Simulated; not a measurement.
**LaScF: balancing the decomposition**

The calculation used DFT PBE, scalar-relativistic, plane waves, PAW. Settings: cutoff 420 eV, Γ-centred meshes spaced at most about 0.3 Å⁻¹, and about 0.25 Å⁻¹ or finer for metals (2π included), Gaussian smearing. No spin polarisation.

Energies over the elements count from the elements' standard structures at the same level (F₂ as a molecule), with no fitted energy shifts.

Temperature and zero-point effects are left out.

A trial structure of LaScF (reached from: KTeAu type (P6_3/mmc); relaxed: space group P6_3/mmc (No. 194), a = 3.645 Å, c = 13.140 Å) has a formation energy of -1.322 eV/atom. At its composition the lowest mixture among the elements and 3 reference phases computed alike (others may be missing) consists of these:

```json
{"phase": "La (solid)", "source": "element", "ΔE_f (eV/atom)": "0.000"}
{"phase": "Sc (solid)", "source": "element", "ΔE_f (eV/atom)": "0.000"}
{"phase": "LaF3 (P-3c1)", "source": "Materials Project", "ΔE_f (eV/atom)": "-4.139"}
```

Task: Write the balanced decomposition and find its energy per atom, per formula unit and per mole of formula units.

Result: Balancing La, Sc and F gives 3 LaScF → 2 La + 3 Sc + LaF3. The left side holds 9 atoms, and the products take 2/9 (La), 3/9 (Sc) and 4/9 (LaF3) of them. The mixture therefore lies at 2/9 × (0.000) + 3/9 × (0.000) + 4/9 × (-4.139) = -1.840 eV/atom. The reaction energy is -1.840 − (-1.322) = -0.518 eV/atom. Times 3 atoms that is -1.554 eV per LaScF, and times 96.485 it is -150 kJ per mole of LaScF. Decomposition is downhill, so the trial structure is unstable against this mixture.
